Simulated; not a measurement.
**What a trial cell of Be₂Fe relaxes into**

The calculation used DFT PBE, scalar-relativistic, plane waves, PAW. Cutoff 420 eV, Gaussian smearing, Γ-centred meshes. Cell and atoms relax first on a coarse mesh, the cell is then made exact in the group found at 0.06 to 0.08 Å, and last on a converged mesh; the steps can't lower the symmetry of their start. Collinear spin, starting moments Fe 4.0 (×2) μB.

The cell of Be₂Fe is invented: random cell by space group and Wyckoff sites (F-43m, No. 216). Lengths were set from tabulated atomic sizes, so they are only a guess.

```cif
data_structure
_symmetry_space_group_name_H-M 'F-43m'
_symmetry_Int_Tables_number 216
_cell_length_a 5.9910
_cell_length_b 5.9910
_cell_length_c 5.9910
_cell_angle_alpha 90.000
_cell_angle_beta 90.000
_cell_angle_gamma 90.000
_cell_volume 215.03
loop_
_atom_site_label
_atom_site_type_symbol
_atom_site_symmetry_multiplicity
_atom_site_Wyckoff_symbol
_atom_site_fract_x
_atom_site_fract_y
_atom_site_fract_z
_atom_site_occupancy
Be1 Be 16 e 0.15791 0.34209 0.65791 1
Fe1 Fe 4 b 0.50000 0.00000 0.00000 1
Fe2 Fe 4 c 0.25000 0.25000 0.25000 1
```

The zero of energy is the elements' standard structures at the same level; no fitted shifts are applied.

Question: Describe the relaxed structure.

Answer: The symmetry goes from F-43m (No. 216) to Fd-3m (No. 227). The end has the cubic Laves (C15) type. The volume per atom shrinks by 4.8 %, from 9.0 to 8.5 Å³. The shortest distance goes from 1.56 Å (Be–Be) to 2.08 Å (Be–Be). Conventional cell: a = 5.893 Å. Around Be lie 6 Be at 2.08 Å and 6 Fe at 2.44 Å; Fe has 12 Be at 2.44 Å and 4 Fe at 2.55 Å.

Space group Fd-3m:1 (No. 227). a = 5.893 Å, b = 5.893 Å, c = 5.893 Å, α = 90.00°, β = 90.00°, γ = 90.00°
| atom | site | symmetry | x | y | z |
| --- | --- | --- | --- | --- | --- |
| Be | 16d | .-3m | 0.1250 | 0.6250 | 0.1250 |
| Fe | 8a | -43m | 0.5000 | 0.0000 | 0.5000 |

Question: Give its energy and gap.

Answer: The energy over the elements is −0.27 eV/atom, the gap on the 10×10×10 mesh of the 6-atom cell is 0 eV (a metal) and the net moment per atom is 0.57 μB. The moment by site is Fe 1.9 (×2) μB.

A negative formation energy is needed for stability but isn't enough: competing phases decide.

The last run used collinear spin and Gaussian smearing of 0.10 eV. Another magnetic order may lie lower. Symmetry constrained the relaxation, so the result can be a saddle point. Site moments count only spheres around the atoms; the net moment includes the space between them.

Of two of the runs behind this (PBE cell relaxation; inputs of 6 atoms), the shorter needed 25 s of wall time and the longer 36 s, on one thread of Arm Neoverse V1. Launch command: `dft run input.yaml --threads 1 --pin off --max-ram 2560MiB --backend cpu --events-out ev --progress --plain --runs-dir out`. The hosts were shared with other jobs. The program was a development build.
